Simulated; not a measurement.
**Question.** NbB₂ in space group P6/mmm (No. 191; Nb on 1a, B on 2d) is relaxed with PBE (plane waves, PAW). What lattice parameters of the conventional cell result?

**Answer.** a = 3.108 Å, c = 3.329 Å.

**Question.** Is it a metal or does it have a gap at this level?

**Answer.** No gap at this level.

The workflow started from a Materials Project entry (that database holds measured and hypothetical structures alike); the Crystallography Open Database files this formula in space group No. 191, but the cells were not matched. Its standing as an ambient phase is unchecked. The PBE relaxation kept the symmetry of its start; its stability against distortions is not shown here. No spin polarisation was allowed. Scalar-relativistic: spin–orbit coupling is off unless named, which matters more the heavier the elements.

Potentials: the later of the program's two PAW sets.
